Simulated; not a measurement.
Unnamed-code input:

Unnamed-code input:
```yaml
crystal:
  lattice:
    - [5.1391231878, 0.0, 0.0]
    - [0.0, 3.3968065402, 0.0]
    - [0.0, 0.0, 5.5976185469]
  atoms:
    - { symbol: Si, position: [0.8209148086, 0.75, 0.5858275318] }
    - { symbol: Si, position: [0.1790851914, 0.25, 0.4141724682] }
    - { symbol: Si, position: [0.6790851914, 0.25, 0.0858275318] }
    - { symbol: Si, position: [0.3209148086, 0.75, 0.9141724682] }
    - { symbol: Ni, position: [0.5084399385, 0.25, 0.6885505712] }
    - { symbol: Ni, position: [0.4915600615, 0.75, 0.3114494288] }
    - { symbol: Ni, position: [0.9915600615, 0.75, 0.1885505712] }
    - { symbol: Ni, position: [0.0084399385, 0.25, 0.8114494288] }
kpoints:
  mp_grid: { grid: [8, 12, 8] }
  band_path:
    path:
      - [[0.0, 0.0, 0.0], [0.5, 0.0, 0.0], [0.5, 0.5, 0.0], [0.0, 0.5, 0.0], [0.0, 0.0, 0.0], [0.0, 0.0, 0.5], [0.5, 0.0, 0.5], [0.5, 0.5, 0.5], [0.0, 0.5, 0.5], [0.0, 0.0, 0.5]]  # Γ-X-S-Y-Γ-Z-U-R-T-Z
      - [[0.5, 0.0, 0.0], [0.5, 0.0, 0.5]]  # X-U
      - [[0.0, 0.5, 0.0], [0.0, 0.5, 0.5]]  # Y-T
      - [[0.5, 0.5, 0.0], [0.5, 0.5, 0.5]]  # S-R
    npoints: 9
basis: { xc_grid: 2 }
hamiltonian:
  xc: pbe
  pseudopotentials: { paw: { folder: ./paw }, kind: paw }
scf:
  n_extra_bands: 16
  convergence: { dr2_threshold: 0.0000000001 }
  occupations: { method: gaussian, width: 0.05 }
checkpoint: { write: metal.run }
output:
  forces: true
  stress: true
  eigenvalues: true
  cutoff_correction: 700 eV
  dos:
    e_range: [-15.0, 12.0]
    de: 0.05
    nscf_kmesh: { grid: [12, 18, 11] }
    projected: { site_lists: { cell: [Ni, Si] } }
```

Output (shortened):

```
Pseudopotentials: kind: paw
Pseudopotential: Si, paw, valence charge 4
Pseudopotential: Ni, paw, valence charge 18
Functional definition: PBE
Crystal: 8 atoms, lattice volume = 97.715 Å³
Basis set: ecut = 420 eV, 1909 PW (Γ), exchange–correlation on 72×48×80 points (8 copies of the dense FFT grid, shifted against one another)
Bands: 60, of which v1, the nominal top of the filled ones, is band 44 counted from 1 (43 counted from 0)
Symmetry: 8 space group operations
Space group: Pnma (ITA 62), of the structure as read, at distance tolerance 4.6e-5 Å
k-points: 175 of 768
Initial density: superposition of atomic densities (chi_scale 0.1, normalization cell, long waves kept (reshape's long-wave potential 0.00 eV rms))
Initial wavefunctions: pseudopotential atomic-orbital guess
Eigensolver: davidson
Functional: x = pbe(κ = 0.804, μ = 0.2195149727645171), c = pbe(β = 0.06672455060314922)
SCF iter   1: F=—  HF=-25908.001659 eV  |F-HF|=—  |Δ(HF+E_count)|=         —  Δρ=9.54e-2  dr2=9.48e0  ethr=3.10e-3  ⟨swp⟩=5.9  Hψ=41816  notcnv=0  defer=334
all-band conjugate gradients solve this SCF's bands
preconditioner: auto → Kerker (q_TF=auto, 2.681 Å⁻¹)
SCF iter   2: F=—  HF=-25906.824038 eV  |F-HF|=—  |Δ(HF+E_count)|=    1.18e0  Δρ=3.87e-2  dr2=2.34e0  ethr=3.10e-3  ⟨swp⟩=3.0  Hψ=16674  notcnv=0  defer=1695
SCF iter   3: F=—  HF=-25906.253398 eV  |F-HF|=—  |Δ(HF+E_count)|=   5.71e-1  Δρ=1.87e-2  dr2=4.56e-1  ethr=2.66e-3  ⟨swp⟩=2.4  Hψ=12212  notcnv=0  defer=1695
SCF iter   4: F=—  HF=-25906.178767 eV  |F-HF|=—  |Δ(HF+E_count)|=   7.46e-2  Δρ=6.22e-3  dr2=2.21e-2  ethr=5.18e-4  ⟨swp⟩=2.1  Hψ=13255  notcnv=0  defer=1676
SCF iter   5: F=—  HF=-25906.178354 eV  |F-HF|=—  |Δ(HF+E_count)|=   4.13e-4  Δρ=1.79e-3  dr2=2.94e-3  ethr=2.52e-5  ⟨swp⟩=2.3  Hψ=14879  notcnv=0  defer=1674
SCF iter   6: F=—  HF=-25906.178476 eV  |F-HF|=—  |Δ(HF+E_count)|=   1.23e-4  Δρ=5.77e-4  dr2=3.44e-4  ethr=3.34e-6  ⟨swp⟩=1.4  Hψ=10533  notcnv=0  defer=1674
SCF iter   7: F=—  HF=-25906.178464 eV  |F-HF|=—  |Δ(HF+E_count)|=   1.26e-5  Δρ=1.14e-4  dr2=1.32e-5  ethr=3.91e-7  ⟨swp⟩=2.6  Hψ=13980  notcnv=0  defer=1674
SCF iter   8: F=—  HF=-25906.178454 eV  |F-HF|=—  |Δ(HF+E_count)|=   9.17e-6  Δρ=3.18e-5  dr2=7.43e-7  ethr=1.50e-8  ⟨swp⟩=2.5  Hψ=15582  notcnv=0  defer=1674
SCF iter  11: F=-25906.178452 eV  HF=-25906.178452 eV  |F-HF|=4.37e-11  |Δ(HF+E_count)|=  1.20e-10  Δρ=3.23e-7  dr2=8.76e-11  ethr=1.00e-12  ⟨swp⟩=10.4  Hψ=57808  notcnv=0
SCF 1 converged in 11 iterations: F = -25906.178452 eV  dr2 = 8.76e-11
NSCF: frozen V_eff on 112 k-points
NSCF: frozen V_eff on 420 k-points
SCF converged after 11 iterations
Free energy (F): -25906.178452 eV
Harris-Foulkes:  -25906.178452 eV  (|F-HF|=4.37e-11)
Internal energy: -25906.176866 eV  (E = F + TS)
E sigma→0 (E₀):  -25906.177659 eV
Entropy (-TS):   -0.001586 eV (-0.198 meV/atom)
Estimated correction to a cutoff of 700 eV: -0.018232 eV
Fermi energy:    14.447915 eV
--- Per-component energies (eV) ---
  E_band       = -1325.093890
  E_kinetic    = 1540.243053
  E_local      = -15092.280113  (includes V_loc(G=0)·N_el)
  E_nonlocal   = -392.430608
  E_hartree    = 7899.430538
  E_xc         = -686.223440
  E_vxc        = -785.732485  (∫ρ·V_xc dr)
  E_paw        = -8667.598351  (= ΣΔE_a)
  E_vpaw       = -2393.759877  (= ΣTr[D̂ρ^β])
  E_aug_tail   = 0.003819  (compensation charges beyond the density's cutoff)
  E_ewald      = -10507.321763
  E_smearing   = -0.001586  (= −TS)
  E_closure    = 0.000000  (closes the sum)
  Σ components = -25906.178452   (vs F -25906.178452, Δ=0.00e0)
  [band-id]    e_kinetic+e_local+e_nonlocal+2·e_hartree+e_vxc+e_vpaw+e_augmentation_tail = -1325.095136   (vs E_band -1325.093890, Δ=-1.25e-3)
--- Forces (eV/Å), atoms counted from 1 ---
  atom   1  Si     0.01015547     0.00000000    -0.00564185
  atom   2  Si    -0.01015547     0.00000000     0.00564185
  atom   3  Si    -0.01015547     0.00000000    -0.00564185
  atom   4  Si     0.01015547     0.00000000     0.00564185
  atom   5  Ni    -0.00039893     0.00000000     0.00008090
  atom   6  Ni     0.00039893     0.00000000    -0.00008090
  atom   7  Ni     0.00039893     0.00000000     0.00008090
  atom   8  Ni    -0.00039893     0.00000000    -0.00008090
  max |Σ_I F_I| component: 1.73e-18 eV/Å
--- Stress (GPa, compression-positive) ---
        0.129614       0.000000       0.000000
        0.000000      -0.285880       0.000000
        0.000000       0.000000       0.194437
  P = ⅓ Tr σ = 0.0127 GPa (0.127 kbar)
  The stress holds the Pulay correction. Without it, at fixed plane waves, as pw.x and ABINIT print it: P = -0.0317 GPa
  The stress includes an estimate of the error left by incomplete SCF convergence (largest component 0.0002 GPa).
--- Band table (eV; the first three rows and the last of 175) ---
  k-point 0: bands = ["-89.4509", "-89.4474", "-89.4462", "-89.4427", "-49.9133", "-49.9079", "-49.8927", "-49.8832", "-49.8516", "-49.8503", "-49.8402", "-49.8348", "-49.8248", "-49.8196", "-49.8055", "-49.8026", "1.4973", "4.9000", "6.0870", "6.7119", "7.9604", "8.4695", "10.0864", "10.4402", "10.5101", "10.6235", "10.6461", "10.6750", "10.8734", "11.1402", "11.3761", "11.4561", "11.6887", "11.8470", "12.0703", "12.1538", "12.2590", "12.3113", "12.3718", "12.5225", "12.6617", "13.1740", "13.3290", "13.5436", "15.1047", "15.7279", "17.7118", "18.1383", "18.3764", "18.8779", "19.2508", "20.3863", "20.6032", "20.9871", "21.2554", "21.4220", "22.7470", "23.3598", "24.1784", "24.2691"]
  k-point 1: bands = ["-89.4508", "-89.4478", "-89.4458", "-89.4428", "-49.9131", "-49.9081", "-49.8923", "-49.8836", "-49.8515", "-49.8503", "-49.8400", "-49.8351", "-49.8245", "-49.8197", "-49.8054", "-49.8027", "1.5687", "4.5317", "6.3494", "6.7451", "7.9186", "8.6899", "9.9017", "10.4641", "10.4789", "10.5041", "10.5264", "10.8402", "10.8685", "11.1706", "11.3737", "11.4234", "11.7856", "11.8622", "12.0624", "12.1130", "12.1639", "12.2934", "12.3026", "12.5176", "12.7940", "13.2506", "13.4434", "13.5344", "15.2348", "15.9255", "17.3351", "18.4162", "18.4192", "18.6539", "18.8397", "20.3859", "20.7062", "21.0667", "21.2617", "21.5744", "22.9272", "23.1484", "23.6943", "23.7910"]
  k-point 2: bands = ["-89.4506", "-89.4484", "-89.4451", "-89.4430", "-49.9126", "-49.9088", "-49.8912", "-49.8846", "-49.8514", "-49.8505", "-49.8396", "-49.8359", "-49.8238", "-49.8202", "-49.8051", "-49.8030", "1.7817", "3.8662", "6.7590", "6.8400", "7.8236", "9.2142", "9.3388", "10.3189", "10.4737", "10.5294", "10.5706", "10.8754", "11.0171", "11.2565", "11.3494", "11.4223", "11.7344", "11.8376", "11.9841", "12.0050", "12.0185", "12.2946", "12.4259", "12.4937", "13.0161", "13.0361", "13.5830", "13.9693", "15.4271", "16.4249", "16.6907", "17.8867", "18.5398", "18.5742", "18.8748", "20.3711", "20.9611", "21.1644", "21.2072", "21.2390", "22.6922", "23.2442", "23.2815", "23.5207"]
  k-point 174: bands = ["-89.4467", "-89.4467", "-89.4467", "-89.4467", "-49.9006", "-49.9006", "-49.9006", "-49.9006", "-49.8328", "-49.8328", "-49.8328", "-49.8328", "-49.8255", "-49.8255", "-49.8255", "-49.8255", "5.8431", "5.8431", "5.8431", "5.8431", "7.9630", "7.9630", "7.9630", "7.9630", "10.7874", "10.7874", "10.7874", "10.7874", "11.2095", "11.2095", "11.2095", "11.2095", "11.8930", "11.8930", "11.8930", "11.8930", "12.2880", "12.2880", "12.2880", "12.2880", "12.5792", "12.5792", "12.5792", "12.5792", "16.9716", "16.9716", "16.9716", "16.9716", "17.9405", "17.9405", "17.9405", "17.9405", "20.4187", "20.4187", "20.4187", "20.4187", "21.0540", "21.0540", "21.0540", "21.0540"]
  band table: 60 of 60 bands, residual norms ≤ 1.0e-3 eV
```

Cost: about 5 core-minutes (a rough figure) on shared cores.

The cell keeps a stress of up to 0.3 GPa. The PBE relaxation kept the symmetry of its start. The run is not spin-polarised.

Potentials: the earlier of the program's two PAW sets.

The unnamed code is a plane-wave DFT program.
